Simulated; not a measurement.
Kick test of a cell of Li3Pt

The cell was found from a structure generator's guess, not taken from experiment.

Computed with DFT PBE, scalar-relativistic, plane waves, PAW. Plane waves to 420 eV, a k mesh through Γ of 18×18×6 on the computed 4-atom cell and Gaussian smearing (0.10 eV); no spin polarisation.

The cell below (4 atoms, space group P-6m2 (No. 187)) is relaxed within its symmetry.

```cif
data_structure
_symmetry_space_group_name_H-M 'P 1'
_symmetry_Int_Tables_number 1
_cell_length_a 2.8204
_cell_length_b 2.8204
_cell_length_c 9.3206
_cell_angle_alpha 90.000
_cell_angle_beta 90.000
_cell_angle_gamma 120.000
_cell_volume 64.21
loop_
_atom_site_label
_atom_site_type_symbol
_atom_site_fract_x
_atom_site_fract_y
_atom_site_fract_z
_atom_site_occupancy
Li1 Li 0.00000 0.00000 0.00000 1
Li2 Li 0.33333 0.66667 0.28109 1
Li3 Li 0.33333 0.66667 0.71891 1
Pt1 Pt 0.00000 0.00000 0.50000 1
```

For the test a repeat of it with 8 atoms (edges 2.82, 4.89, 9.32 Å) was strained at random (σ = 1.5 % a component), the atoms were moved at random (σ = 0.05 Å), and all was relaxed again on a coarse 8×4×4 mesh (in the run’s order of axes) with 0.20 eV smearing, with no symmetry imposed.

Spin–orbit coupling, which can matter for Pt, is left out.

**Question.** Does it come back?

**Answer.** It returns, within 1 meV/atom of the unmoved cell on that mesh and with the same symmetry when read at 0.1 Å (P1 at 0.01 Å, so small strains and shifts remain). No instability shows in this cell; modes of other wave vectors, which need another repeat, aren't tested.

Wall-clock times, where recorded: PBE single point (8 atoms), 12 s; PBE cell relaxation (2 runs, 4 to 8 atoms), 70 to 97 s each. They ran on one thread of Arm Neoverse V2. Launch command: `dft run input.yaml --threads 1 --pin off --max-ram 2048MiB --backend cpu --events-out ev --progress --plain --runs-dir out`. Each time covers all that its run computed. The hosts were shared with other jobs. The program was a development build.
